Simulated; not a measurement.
## BWO₃, settings compared

Input:

```yaml
crystal:
  lattice:
    - [4.652773, 0.0, 0.0]
    - [-2.326387, 4.029421, 0.0]
    - [-2.326387, 1.34314, 4.985298]
  atoms:
    - { symbol: O, position: [0.96038, 0.75, 0.75] }
    - { symbol: O, position: [0.25, 0.46038, 0.75] }
    - { symbol: O, position: [0.53962, 0.03962, 0.75] }
    - { symbol: O, position: [0.03962, 0.25, 0.25] }
    - { symbol: O, position: [0.75, 0.53962, 0.25] }
    - { symbol: O, position: [0.46038, 0.96038, 0.25] }
    - { symbol: B, position: [0.25, 0.75, 0.75] }
    - { symbol: B, position: [0.75, 0.25, 0.25] }
    - { symbol: W, position: [0.0, 0.0, 0.0] }
    - { symbol: W, position: [0.5, 0.5, 0.5] }
  symmetry: { tolerance: 0.0003 }
kpoints:
  mp_grid: { grid: [5, 5, 5], shift: [0, 0, 0] }
magnetization:
  spin_polarized: false
scf:
  occupations: { method: fermi_dirac }
hamiltonian:
  pseudopotentials: { kind: paw }
  xc: lda
basis:
  ecutwfc: 420
output:
  forces: true
  stress: true
  eigenvalues: true
  write_density: true
  write_potential: true
  elf: true
  volumetric_format: npy
```

Launch command:

```bash
dft run input.yaml --threads 1 --pin off --max-ram 2560MiB --backend cpu --events-out ev --progress --plain --runs-dir out
```

Origin of the cell: a known structure type with other elements, at an estimated volume, so it need not be a known compound.

The smearing width isn't typed, so it takes its default of 0.1 eV.

Output of this run (shortened):

```
Pseudopotentials: kind: paw
Pseudopotential: O, paw, valence charge 6, recommended cutoff 420 eV (normal), O.paw
Pseudopotential: B, paw, valence charge 3, recommended cutoff 420 eV (normal), B.paw
Pseudopotential: W, paw, valence charge 14, recommended cutoff 420 eV (normal), W.paw
Functional definition: SPW92
  exchange = slater_x
  correlation = pw_c
Crystal: 10 atoms, lattice volume = 93.464 Å³
Basis set: ecut = 420 eV, 1865 PW (Γ)
Bands: 45, of which v1, the nominal top of the filled ones, is band 35 counted from 1 (34 counted from 0)
Symmetry: 12 space group operations
Space group: R-3c (ITA 167), of the structure as read, at distance tolerance 1.4e-3 Å
k-points: 19 of 125
[… 8 lines left out …]
Initial density: superposition of atomic densities (neutral atoms: chi_scale 0, normalization atom), corrected by the library's trained network
Functional: x = slater, c = lda
SCF iter   1: F=—  HF=-23892.097516 eV  Δρ=1.96e-2  dr2=3.02e-1  defer=2
SCF iter   2: F=—  HF=-23892.032426 eV  Δρ=7.54e-3  dr2=5.40e-2  defer=28
SCF iter   3: F=—  HF=-23892.019029 eV  Δρ=1.86e-3  dr2=3.31e-3  defer=28
SCF iter   4: F=—  HF=-23892.018182 eV  Δρ=2.63e-4  dr2=4.63e-5  defer=28
SCF iter   5: F=—  HF=-23892.018184 eV  Δρ=6.08e-5  dr2=3.03e-6  defer=28
SCF iter   6: F=—  HF=-23892.018185 eV  Δρ=1.88e-5  dr2=2.38e-7  defer=28
SCF iter   7: F=-23892.018185 eV  HF=-23892.018185 eV  Δρ=6.97e-6  dr2=4.11e-8
SCF 1 converged in 7 iterations: F = -23892.018185 eV  dr2 = 4.11e-8
SCF converged after 7 iterations
Free energy (F): -23892.018185 eV
Harris-Foulkes:  -23892.018185 eV  (|F-HF|=1.60e-8)
Internal energy: -23891.734249 eV  (E = F + TS)
E sigma→0 (E₀):  -23891.876217 eV
Entropy (-TS):   -0.283935 eV (-28.394 meV/atom)
Fermi energy:    14.011947 eV
--- Per-component energies (eV) ---
  E_band       = -349.731763
  E_kinetic    = 2066.173521
  E_local      = -3726.995404  (includes V_loc(G=0)·N_el)
  E_nonlocal   = 344.418481
  E_hartree    = 1285.693846
  E_xc         = -1025.654912
  E_vxc        = -1108.971012  (∫ρ·V_xc dr)
  E_paw        = -17654.432033  (= ΣΔE_a)
  E_vpaw       = -495.766234  (= ΣTr[D̂ρ^β])
  E_aug_tail   = 0.015632  (compensation charges beyond the density's cutoff)
  E_ewald      = -5182.192883
  E_core_change = 1.239503  (= ΣΔE_core)
  E_smearing   = -0.283935  (= −TS)
  Σ components = -23892.018185   (vs F -23892.018185, Δ=0.00e0)
--- Forces (eV/Å), atoms counted from 1 ---
  atom   1  O     -1.656935    -0.000000    -0.000000
  atom   2  O      0.828467    -1.434947    -0.000000
[… 3 lines left out …]
  atom   6  O     -0.828467    -1.434948    -0.000000
  atom   7  B     -0.000000     0.000000     0.000000
  atom   8  B      0.000000     0.000000    -0.000000
  atom   9  W      0.000000     0.000000     0.000000
  atom  10  W     -0.000000     0.000000     0.000000
  max |Σ_I F_I| component: 1.76e-16 eV/Å
--- Stress (GPa, compression-positive) ---
        8.350388      -0.000000       0.000000
       -0.000000       8.350388       0.000000
        0.000000       0.000000      -4.053249
  P = ⅓ Tr σ = 4.2158 GPa (42.158 kbar)
```

The same input was run again with these changes:

1. `scf.lower_state_search` default → standard; `basis.xc_grid` default → 1
2. `scf.n_extra_bands` default → 8
3. `basis.ecutrho_ratio` default → 12; `scf.n_extra_bands` default → 4; `scf.algorithm` default → density_mixing
4. `scf.NELM` default → 60; `scf.max_iter` default → 100

| run | end | SCF iterations | P (GPa) | max force component (eV/Å) | moment (μB) | ΔE(σ→0) (meV/atom) |
| --- | --- | --- | --- | --- | --- | --- |
| base | converged | 7 | 4.22 | 1.657 | – | 0 |
| 1 | converged | 7 | 4.22 | 1.657 | – | 0.00 |
| 2 | converged | 7 | 4.22 | 1.657 | – | 0.00 |
| 3 | converged | 7 | 4.22 | 1.657 | – | 0.00 |
| 4 | input refused | 0 | – | – | – | – |

Energies are compared only where functional, datasets, charge and starting cell are the same.

Caveats of the base run: no moments, though an odd count or open d shells may carry them; no spin-orbit coupling, though heavy elements are present; the k mesh is coarse if the cell is a metal.

The base run took 6.8 s on 1 thread of Arm Neoverse V2 (shared host), peak memory 0.36 GiB, from the program's own first density.
